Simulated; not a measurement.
Input and command of a plane-wave DFT calculation:

```yaml
crystal:
  lattice:
    - [4.1641047144, 0.0, 0.0]
    - [0.0, 5.9248999237, 0.0]
    - [0.0, 0.0, 25.7073488744]
  atoms:
    - { symbol: O, position: [0.0, 0.0, 0.2917453696] }
    - { symbol: Zr, position: [0.5, 0.0, 0.3034669229] }
    - { symbol: Pb, position: [0.0, 0.5, 0.3175600396] }
    - { symbol: O, position: [0.5, 0.2641419723, 0.3534369915] }
    - { symbol: O, position: [0.5, 0.7358580277, 0.3534369915] }
    - { symbol: O, position: [0.0, 0.5, 0.4100179159] }
    - { symbol: Zr, position: [0.5, 0.5, 0.4217394692] }
    - { symbol: Pb, position: [0.0, 0.0, 0.4358325859] }
    - { symbol: O, position: [0.5, 0.7641419723, 0.4717095378] }
    - { symbol: O, position: [0.5, 0.2358580277, 0.4717095378] }
    - { symbol: O, position: [0.0, 0.0, 0.5282904622] }
    - { symbol: Zr, position: [0.5, 0.0, 0.5400120155] }
    - { symbol: Pb, position: [0.0, 0.5, 0.5541051322] }
    - { symbol: O, position: [0.5, 0.2641419723, 0.5899820841] }
    - { symbol: O, position: [0.5, 0.7358580277, 0.5899820841] }
    - { symbol: O, position: [0.0, 0.5, 0.6465630085] }
    - { symbol: Zr, position: [0.5, 0.5, 0.6582845618] }
    - { symbol: Pb, position: [0.0, 0.0, 0.6723776784] }
    - { symbol: O, position: [0.5, 0.7641419723, 0.7082546304] }
    - { symbol: O, position: [0.5, 0.2358580277, 0.7082546304] }
basis:
  ecutwfc: 420
kpoints:
  mp_grid: { grid: [7, 5, 1] }
hamiltonian:
  xc: pbe
scf:
  occupations: { method: gaussian, width: 0.05 }
output:
  forces: true
  stress: true
  eigenvalues: true
  write_density: true
  write_potential: true
  elf: true
  volumetric_format: npy
efield:
  axis: 3
  dipole_correction: true
  ramp_width: 0.04
```

```bash
dft run input.yaml --threads 2 --pin off --max-ram 5120MiB --backend cpu --events-out ev --progress --plain --runs-dir out
```

Processor: Arm Neoverse V2, 2 threads, on a host shared with other jobs.

Problem. Estimate time, memory and problem size.

Solution. About 100 s on 2 threads of Arm Neoverse V2 (shared host), peak memory 1.3 GiB. It solves 108 bands at 12 k points (the mesh reduced by symmetry) with about 12271 plane waves, in 20 SCF iterations.
